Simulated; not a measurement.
Formation energies at 0 K from DFT-PBE with PAW potentials, against the elements in the same set-up, with no fitted corrections:

| phase | ΔH_f (eV/atom) |
|---|---|
| Ta4C3, R-3m (Ta on 6c, C on 6c, Ta on 6c, C on 3a) | -0.631 |
| Ta2C, P4/nmm (Ta on 2a, Ta on 2c, C on 2c) | 0.383 |
| TaC, rock salt | -0.600 |

**Question.** Is TaC, rock salt stable against these phases and the elements?

**Answer.** The lowest competing mixture is 0.88 Ta4C3 + 0.12 C (fractions of atoms) at -0.552 eV/atom, so it lies 48 meV/atom below it and is stable within this set. The full set behind this holds at least three quarters of the ordered compounds of these elements in the selection from the Crystallography Open Database that was checked; others could change the result.

Constructed cells (a structure type filled with these elements, in neither database checked): Ta2C, P4/nmm (Ta on 2a, Ta on 2c, C on 2c). Typed or built starts, not in the databases checked: Ta4C3, R-3m (Ta on 6c, C on 6c, Ta on 6c, C on 3a). All cells were relaxed under the symmetry of their starts (and spin orders); stability against distortions was not tested throughout. Named crystals with no word on spin ran without spin polarisation. Scalar-relativistic: spin–orbit coupling is off unless named, which matters more the heavier the elements.

Potentials: the earlier of the program's two PAW sets.

Formation energies count from the lowest solids of the elements computed at the same level, not from gases.
